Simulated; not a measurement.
Ba2CdB2O6:
```cif
data_B4Ba4Cd2O12
_chemical_formula_sum 'Ba4 Cd2 B4 O12'
_space_group_name_H-M_alt 'C2/m'
_space_group_IT_number 12
_space_group_name_Hall '-C 2y'
_cell_length_a 9.69588
_cell_length_b 5.37494
_cell_length_c 6.56458
_cell_angle_alpha 90.000
_cell_angle_beta 118.642
_cell_angle_gamma 90.000
loop_
_space_group_symop_operation_xyz
  'x, y, z'
  '-x, -y, -z'
  '-x, y, -z'
  'x, -y, z'
  'x+1/2, y+1/2, z'
  '-x+1/2, -y+1/2, -z'
  '-x+1/2, y+1/2, -z'
  'x+1/2, -y+1/2, z'
loop_
_atom_site_label
_atom_site_type_symbol
_atom_site_symmetry_multiplicity
_atom_site_Wyckoff_symbol
_atom_site_fract_x
_atom_site_fract_y
_atom_site_fract_z
_atom_site_occupancy
Ba1 Ba 4 i 0.21056 0.00000 0.68723 1
Cd1 Cd 2 a 0.00000 0.00000 0.00000 1
B1 B 4 i 0.43966 0.00000 0.24090 1
O1 O 8 j 0.02140 0.27794 0.27400 1
O2 O 4 i 0.28160 0.00000 0.17291 1
```
(The calculation used a cell of 11 atoms; values per cell refer to that cell.)

Relaxed at zero pressure with r²SCAN in a plane-wave PAW code.

### Question
The volume is raised by 9 % and shape and atoms relax at that volume. What pressure results, and how do the axes share the change?

### Answer
-5.3 GPa; a 2.3 %, b 1.0 %, c 4.9 %; the energy rises by 23 meV/atom.

### Question
The gap sampled on the k-mesh is 3.96 eV before. And after?

### Answer
3.55 eV.

### Question
Give the new structure.

### Answer

Space group C2/m (No. 12); a = 9.9154 Å, b = 5.4261 Å, c = 6.8870 Å, α = γ = 90.00°, β = 117.96°

| atom | site | symmetry | x | y | z |
|---|---|---|---|---|---|
| Ba | 4i | m | 0.2084 | 0.0000 | 0.6973 |
| Cd | 2a | 2/m | 0.0000 | 0.0000 | 0.0000 |
| B | 4i | m | 0.4430 | 0.0000 | 0.2308 |
| O | 8j | 1 | 0.0235 | 0.2785 | 0.2655 |
| O | 4i | m | 0.2879 | 0.0000 | 0.1617 |

The phase is kept; no other phase was compared at this pressure.

The workflow started from a Materials Project entry (that database holds measured and hypothetical structures alike); the Crystallography Open Database copy checked does not list it. Whether it is the stable phase at ambient conditions was not checked. The r²SCAN relaxation kept the symmetry of its start; its stability against distortions is not shown here. Spin–orbit coupling is left out wherever it is not named.

Potentials: the later of the program's two PAW sets.
